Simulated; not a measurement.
A run. Input:

Input:
```yaml
crystal:
  lattice:
    - [1.7000723645, 0.9815372373, 6.4876455914]
    - [-1.7000723645, 0.9815372373, 6.4876455914]
    - [0.0, -1.9630744746, 6.4876455914]
  atoms:
    - { symbol: Rb, position: [0.0, 0.0, 0.0] }
    - { symbol: Lu, position: [0.5, 0.5, 0.5] }
    - { symbol: O, position: [0.7753902957, 0.7753902957, 0.7753902957] }
    - { symbol: O, position: [0.2246097043, 0.2246097043, 0.2246097043] }
kpoints:
  mp_grid: { grid: [9, 9, 9] }
  band_path:
    path:
      - [[0.0, 0.0, 0.0], [0.5, 0.5, 0.5], [0.8180735605, 0.1819264395, 0.5]]  # Γ-T-H_2
      - [[0.5, -0.1819264395, 0.1819264395], [0.5, 0.0, 0.0], [0.0, 0.0, 0.0], [0.3409632197, -0.3409632197, 0.0]]  # H_0-L-Γ-S_0
      - [[0.6590367803, 0.0, 0.3409632197], [0.5, 0.0, 0.5], [0.0, 0.0, 0.0]]  # S_2-F-Γ
      - [VBM, CBM]
    npoints: 16
hamiltonian:
  xc: r2scan
  pseudopotentials: { kind: paw }
scf:
  n_extra_bands: 8
  convergence: { dr2_threshold: 0.0000000001 }
  occupations: { method: fixed }
checkpoint: { write: static.run }
output:
  forces: true
  stress: true
  eigenvalues: true
  cutoff_correction: 700 eV
  dos:
    e_range: [-15.0, 12.0]
    de: 0.05
    nscf_kmesh: { grid: [14, 14, 14] }
    projected: { site_lists: { cell: [Lu, O, Rb] } }
```

Output (shortened):

```
basis.fft_grid_basis auto: the FFT boxes are laid along the combinations [[1, 0, -1], [0, 1, -1], [0, 0, 1]] of the cell's own vectors, 3.400, 3.400 and 6.778 …
Lu: projections on atomic orbitals take those of the free atom [Kr 4d10] 4f14 5s2 5p6 5d1 6s2, of charge +0.00 (hamiltonian.pseudopotentials.projection_atoms) …
Pseudopotential: Rb, paw, valence charge 9
Pseudopotential: Lu, paw, valence charge 25
Pseudopotential: O, paw, valence charge 6
Functional definition: r2SCAN
Crystal: 4 atoms, lattice volume = 64.955 Å³
Basis set: ecut = 500 eV, 1661 PW (Γ), FFT grids on a1−a3, a2−a3, a3, exchange–correlation on 100×100×200 points (64 copies of the dense FFT grid, shifted against one another)
Bands: 31, of which v1, the nominal top of the filled ones, is band 23 counted from 1 (22 counted from 0)
Symmetry: 12 space group operations
Space group: R-3m (ITA 166), of the structure as read, at distance tolerance 4.0e-5 Å
k-points: 85 of 729
SCF iter   1: F=—  HF=-19165.410661 eV  |F-HF|=—  |Δ(HF+E_count)|=         —  Δρ=8.94e-3  dr2=4.47e-2  dr2_τ=1.27e-1  ethr=1.77e-3  ⟨swp⟩=5.1  Hψ=10779  notcnv=0  defer=489
preconditioner: auto → Resta (q_TF=auto, 2.576 Å⁻¹)
SCF iter   2: F=—  HF=-19165.480851 eV  |F-HF|=—  |Δ(HF+E_count)|=   7.02e-2  Δρ=5.92e-3  dr2=1.44e-2  dr2_τ=3.56e-3  ethr=9.72e-5  ⟨swp⟩=3.2  Hψ=5645  notcnv=0  defer=510
SCF iter   3: F=—  HF=-19165.470324 eV  |F-HF|=—  |Δ(HF+E_count)|=   1.05e-2  Δρ=3.57e-3  dr2=4.52e-3  dr2_τ=5.10e-4  ethr=3.13e-5  ⟨swp⟩=2.9  Hψ=4725  notcnv=0  defer=509
SCF iter   4: F=—  HF=-19165.469913 eV  |F-HF|=—  |Δ(HF+E_count)|=   4.11e-4  Δρ=8.91e-4  dr2=3.86e-4  dr2_τ=4.98e-5  ethr=9.82e-6  ⟨swp⟩=2.0  Hψ=3530  notcnv=0  defer=510
SCF iter   5: F=—  HF=-19165.469930 eV  |F-HF|=—  |Δ(HF+E_count)|=   1.78e-5  Δρ=2.21e-4  dr2=2.18e-5  dr2_τ=3.12e-6  ethr=8.39e-7  ⟨swp⟩=2.0  Hψ=4083  notcnv=0  defer=510
SCF iter   6: F=—  HF=-19165.469941 eV  |F-HF|=—  |Δ(HF+E_count)|=   1.02e-5  Δρ=9.17e-5  dr2=5.53e-6  dr2_τ=9.60e-7  ethr=4.74e-8  ⟨swp⟩=2.0  Hψ=4323  notcnv=0  defer=241
SCF iter   7: F=—  HF=-19165.469939 eV  |F-HF|=—  |Δ(HF+E_count)|=   1.18e-6  Δρ=1.95e-5  dr2=1.72e-7  dr2_τ=3.17e-8  ethr=1.20e-8  ⟨swp⟩=2.0  Hψ=3587  notcnv=0  defer=184
SCF iter   8: F=—  HF=-19165.469940 eV  |F-HF|=—  |Δ(HF+E_count)|=   3.34e-7  Δρ=1.12e-5  dr2=8.87e-8  dr2_τ=8.46e-9  ethr=3.73e-10  ⟨swp⟩=2.0  Hψ=4346  notcnv=0  defer=183
SCF iter  10: F=-19165.469940 eV  HF=-19165.469940 eV  |F-HF|=7.28e-12  |Δ(HF+E_count)|=  7.13e-10  Δρ=3.70e-7  dr2=4.66e-11  dr2_τ=1.34e-11  ethr=1.00e-12  ⟨swp⟩=14.2  Hψ=19845  notcnv=0
SCF 1 converged in 10 iterations: F = -19165.469940 eV  dr2 = 4.66e-11
NSCF: frozen V_eff on 32 k-points
NSCF: frozen V_eff on 32 k-points
NSCF: frozen V_eff on 32 k-points
NSCF: frozen V_eff on 32 k-points
NSCF: frozen V_eff on 23 k-points
NSCF: frozen V_eff on 12 k-points
NSCF: frozen V_eff on 18 k-points
NSCF: frozen V_eff on 8 k-points
NSCF: frozen V_eff on 8 k-points
NSCF: frozen V_eff on 5 k-points
NSCF: frozen V_eff on 132 k-points
NSCF: frozen V_eff on 288 k-points
SCF converged after 10 iterations
Free energy (F): -19165.469940 eV
Harris-Foulkes:  -19165.469940 eV  (|F-HF|=7.28e-12)
Internal energy: -19165.469940 eV  (E = F + TS)
E sigma→0 (E₀):  -19165.469940 eV
Estimated correction to a cutoff of 700 eV: -0.012067 eV
Fermi energy:    9.720775 eV
--- Per-component energies (eV) ---
  E_band       = -38.968999
  E_kinetic    = 969.396250
  E_local      = -9584.394333  (includes V_loc(G=0)·N_el)
  E_nonlocal   = 837.484626
  E_hartree    = 4054.602382
  E_xc         = -490.371450
  E_vxc        = -660.425726  (∫ρ·V_xc dr)
  E_paw        = -10338.036735  (= ΣΔE_a)
  E_vpaw       = 251.915118  (= ΣTr[D̂ρ^β])
  E_aug_tail   = 0.002091  (compensation charges beyond the density's cutoff)
  E_vtau       = 37.847883  (kinetic-family band-sum trace: ∫τ·v_τ [+ j·A + Jᵃ·Aᵃ] dr)
  E_ewald      = -4614.619485
  E_core_change = 0.466714  (= ΣΔE_core)
  E_smearing   =  0.000000  (= −TS)
  E_closure    = 0.000000  (closes the sum)
  Σ components = -19165.469940   (vs F -19165.469940, Δ=0.00e0)
  [band-id]    e_kinetic+e_local+e_nonlocal+2·e_hartree+e_vxc+e_vpaw+e_augmentation_tail+e_vtau = -38.969327   (vs E_band -38.968999, Δ=-3.28e-4)
--- Forces (eV/Å), atoms counted from 1 ---
  atom   1  Rb     0.00000000     0.00000000     0.00000000
  atom   2  Lu     0.00000000     0.00000000     0.00000000
  atom   3  O      0.00000000     0.00000000    -0.00003071
  atom   4  O      0.00000000     0.00000000     0.00003071
  max |Σ_I F_I| component: 0.0 eV/Å
--- Stress (GPa, compression-positive) ---
        0.000063       0.000000       0.000000
        0.000000       0.000063       0.000000
        0.000000       0.000000       0.000037
  P = ⅓ Tr σ = 0.0001 GPa (0.001 kbar)
--- Band table (eV; the first three rows and the last of 85) ---
  k-point 0: bands = ["-44.9734", "-17.3841", "-15.4133", "-14.8232", "-14.8232", "-7.5617", "-6.6426", "-0.5922", "0.0220", "0.0220", "6.6102", "7.4268", "7.4268", "7.5963", "7.5963", "7.6514", "7.9502", "8.0045", "8.0045", "8.1041", "9.6344", "9.7208", …
  k-point 1: bands = ["-44.9700", "-17.3476", "-15.3874", "-14.9213", "-14.8384", "-7.4375", "-6.6937", "-0.5825", "-0.2426", "-0.0349", "6.7654", "7.4335", "7.4648", "7.5552", "7.6094", "7.6684", "7.9637", "8.0048", "8.0231", "8.1353", "9.3316", "9.5971", …
  k-point 2: bands = ["-44.9612", "-17.2529", "-15.3253", "-15.1514", "-14.8765", "-7.1639", "-6.8004", "-0.8511", "-0.5426", "-0.1748", "6.9326", "7.3460", "7.5533", "7.5790", "7.6409", "7.7316", "7.9911", "8.0010", "8.0909", "8.2087", "8.7318", "9.3532", …
  k-point 84: bands = ["-44.9700", "-17.3528", "-15.3761", "-14.9219", "-14.8384", "-7.5395", "-6.5850", "-0.6083", "-0.2380", "-0.0351", "7.0137", "7.2199", "7.4836", "7.6052", "7.6065", "7.6509", "7.9612", "8.0045", "8.0289", "8.1371", "9.3145", "9.4222", …
```

Cost: about 2.9 core-minutes (a rough figure) on shared cores.

The workflow started from a Materials Project entry (that database holds measured and hypothetical structures alike); the Crystallography Open Database files this formula in space group No. 166, but the cells were not matched. Whether it is the stable phase at ambient conditions was not checked. Symmetry was held in the r²SCAN relaxation; its stability against distortions is not shown here. Spin–orbit coupling is left out wherever it is not named.

Potentials: the later of the program's two PAW sets.

The program is a plane-wave DFT code.
